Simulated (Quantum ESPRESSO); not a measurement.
Field gradients of SrTiO3 from PBE PAW (JTH datasets; density from pw.x of a modified build of Quantum ESPRESSO, gradients reconstructed from it by a script). The input of pw.x:

```
&CONTROL
  calculation = 'scf'
  prefix = 'x'
  pseudo_dir = './pseudo'
  outdir = './out'
  tprnfor = .true.
/
&SYSTEM
  ibrav = 0
  nat = 10
  ntyp = 3
  ecutwfc = 45
  ecutrho = 180
  occupations = 'fixed'
  nbnd = 44
/
&ELECTRONS
  conv_thr = 1e-11
/
ATOMIC_SPECIES
Sr 87.620 Sr.GGA_PBE-JTH.UPF
Ti 47.867 Ti.GGA_PBE-JTH.UPF
O 15.999 O.GGA_PBE-JTH.UPF
CELL_PARAMETERS angstrom
   -2.761165000000     2.761165000000     3.922630000000
    2.761165000000    -2.761165000000     3.922630000000
    2.761165000000     2.761165000000    -3.922630000000
ATOMIC_POSITIONS crystal
Sr     0.750000000000     0.250000000000     0.500000000000
Sr     0.250000000000     0.750000000000     0.500000000000
Ti     0.000000000000     0.000000000000     0.000000000000
Ti     0.500000000000     0.500000000000     0.000000000000
O      0.770960000000     0.270960000000     0.041920000000
O      0.229040000000     0.729040000000     0.958080000000
O      0.270960000000     0.229040000000     0.500000000000
O      0.729040000000     0.770960000000     0.500000000000
O      0.750000000000     0.750000000000     0.000000000000
O      0.250000000000     0.250000000000     0.000000000000
K_POINTS automatic
6 6 6 0 0 0
```
The geometry is a computed Materials Project entry, not a measured one. It is SrTiO3 in I4/mcm; whether this form has been observed was not checked. Stability against distortions was not tested. The run has no spin polarisation.

Vzz is the sum of three terms, each taken along its main axis: the smooth valence density, the ions (nucleus and frozen core) with the augmentation charges of all other spheres, and the all-electron minus smooth density in the atom's own sphere. The split hangs on the datasets.  Cores are frozen. Against all-electron runs on small test molecules, this scheme's |Vzz| missed by −2 to +6 % on O. Sr had no test against all-electron runs.

| site | smooth valence density | ions and other spheres | own sphere | Vzz (a.u.) |
|---|---|---|---|---|
| Sr (atoms 1, 2) | -0.009 | 0.008 | [?] | [?] |
| O1 (atoms 5, 6, 7, 8) | -0.340 | 0.386 | [?] | [?] |
| O2 (atoms 9, 10) | -0.347 | 0.393 | [?] | [?] |

Question: What belongs in the gaps?

Answer: 
- Sr (atoms 1, 2), own sphere: -0.124
- Sr (atoms 1, 2), Vzz (a.u.): -0.126
- O1 (atoms 5, 6, 7, 8), own sphere: 0.089
- O1 (atoms 5, 6, 7, 8), Vzz (a.u.): 0.135
- O2 (atoms 9, 10), own sphere: 0.086
- O2 (atoms 9, 10), Vzz (a.u.): 0.132
